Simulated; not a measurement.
Input, command and steps of a relaxation.

```yaml
crystal:
  lattice:
    - [4.0946075252, -0.1486425488, -0.1486425488]
    - [-0.1486425488, 4.0946075252, 0.1486425488]
    - [-0.1486425488, 0.1486425488, 4.0946075252]
  atoms:
    - { symbol: Hf, position: [1.0, 1.0, 1.0] }
    - { symbol: Rh, position: [0.0, 0.5, 0.5] }
    - { symbol: Rh, position: [0.5, 0.0, 0.5] }
    - { symbol: Rh, position: [0.5, 0.5, 1.0] }
    - { symbol: H, position: [0.0, 0.0, 0.5] }
    - { symbol: H, position: [0.5, 0.0, 0.0] }
    - { symbol: H, position: [0.0, 0.5, 0.0] }
basis:
  ecutwfc: 420
kpoints:
  mp_grid: { grid: [6, 6, 6] }
hamiltonian:
  xc: pbe
scf:
  occupations: { method: gaussian, width: 0.1 }
output:
  forces: true
  stress: true
  eigenvalues: true
relax:
  adjacent_minimum: "off"
  f_tol: 0.025
  max_steps: 70
  cell: { stress_tol: 0.12 }
```

```bash
dft run input.yaml --threads 2 --pin off --max-ram 5120MiB --backend cpu --events-out ev --progress --plain --runs-dir out
```

The calculation used DFT PBE, scalar-relativistic, plane waves, PAW.

Of 5 frames 5 are shown, positions in Å and forces in eV/Å; the SCF threshold varies from step to step. Steps run on the plane waves of an earlier cell, with a Pulay correction in the pressure. The basis is chosen afresh for the last frame, the zero of the energies, and at times for earlier ones too; energy and pressure step there, also at an unchanged geometry.

```xyz
7
Lattice="4.0946 -0.1486 -0.1486 -0.1486 4.0946 0.1486 -0.1486 0.1486 4.0946" Properties=species:S:1:pos:R:3:forces:R:3 pbc="T T T" step=1 free_energy_over_end_meV_per_atom=43.16 pressure_GPa=2.63
Hf    3.7973    4.0946    4.0946    0.0000    0.0000    0.0000
Rh   -0.1486    2.1216    2.1216    0.0000    0.0000    0.0000
Rh    1.9730    0.0000    1.9730    0.0000    0.0000    0.0000
Rh    1.8243    2.1216    4.0946    0.0000    0.0000    0.0000
H    -0.0743    0.0743    2.0473    0.0000    0.0000    0.0000
H     2.0473   -0.0743   -0.0743    0.0000    0.0000    0.0000
H    -0.0743    2.0473    0.0743    0.0000    0.0000    0.0000
7
Lattice="4.1017 -0.0393 -0.0393 -0.0393 4.1017 0.0393 -0.0393 0.0393 4.1017" Properties=species:S:1:pos:R:3:forces:R:3 pbc="T T T" step=2 free_energy_over_end_meV_per_atom=3.56 pressure_GPa=-1.01
Hf    4.0231    4.1017    4.1017    0.0000    0.0000    0.0000
Rh   -0.0393    2.0705    2.0705    0.0000    0.0000    0.0000
Rh    2.0312    0.0000    2.0312    0.0000    0.0000    0.0000
Rh    1.9919    2.0705    4.1017    0.0000    0.0000    0.0000
H    -0.0197    0.0197    2.0508    0.0000    0.0000    0.0000
H     2.0508   -0.0197   -0.0197    0.0000    0.0000    0.0000
H    -0.0197    2.0508    0.0197    0.0000    0.0000    0.0000
7
Lattice="4.0785 0.0125 0.0125 0.0125 4.0785 -0.0125 0.0125 -0.0125 4.0785" Properties=species:S:1:pos:R:3:forces:R:3 pbc="T T T" step=3 free_energy_over_end_meV_per_atom=1.31 pressure_GPa=2.40
Hf    4.1034    4.0785    4.0785    0.0000    0.0000    0.0000
Rh    0.0125    2.0330    2.0330    0.0000    0.0000    0.0000
Rh    2.0455    0.0000    2.0455    0.0000    0.0000    0.0000
Rh    2.0579    2.0330    4.0785    0.0000    0.0000    0.0000
H     0.0062   -0.0062    2.0393    0.0000    0.0000    0.0000
H     2.0393    0.0062    0.0062    0.0000    0.0000    0.0000
H     0.0062    2.0393   -0.0062    0.0000    0.0000    0.0000
7
Lattice="4.0934 -0.0002 -0.0002 -0.0002 4.0934 0.0002 -0.0002 0.0002 4.0934" Properties=species:S:1:pos:R:3:forces:R:3 pbc="T T T" step=4 free_energy_over_end_meV_per_atom=0.25 pressure_GPa=0.05
Hf    4.0929    4.0934    4.0934    0.0000    0.0000    0.0000
Rh   -0.0002    2.0468    2.0468    0.0000    0.0000    0.0000
Rh    2.0466    0.0000    2.0466    0.0000    0.0000    0.0000
Rh    2.0463    2.0468    4.0934    0.0000    0.0000    0.0000
H    -0.0001    0.0001    2.0467    0.0000    0.0000    0.0000
H     2.0467   -0.0001   -0.0001    0.0000    0.0000    0.0000
H    -0.0001    2.0467    0.0001    0.0000    0.0000    0.0000
7
Lattice="4.0934 -0.0002 -0.0002 -0.0002 4.0934 0.0002 -0.0002 0.0002 4.0934" Properties=species:S:1:pos:R:3:forces:R:3 pbc="T T T" step=5 free_energy_over_end_meV_per_atom=0.00 pressure_GPa=0.07
Hf    4.0929    4.0934    4.0934    0.0000    0.0000    0.0000
Rh   -0.0002    2.0468    2.0468    0.0000    0.0000    0.0000
Rh    2.0466    0.0000    2.0466    0.0000    0.0000    0.0000
Rh    2.0463    2.0468    4.0934    0.0000    0.0000    0.0000
H    -0.0001    0.0001    2.0467    0.0000    0.0000    0.0000
H     2.0467   -0.0001   -0.0001    0.0000    0.0000    0.0000
H    -0.0001    2.0467    0.0001    0.0000    0.0000    0.0000
```

Time: 13 s on 2 threads of Intel(R) Xeon(R) Platinum 8488C (Sapphire Rapids), on a shared host, peak memory 0.49 GiB.

Spin–orbit coupling is left out, which can shift energies with elements as heavy as these.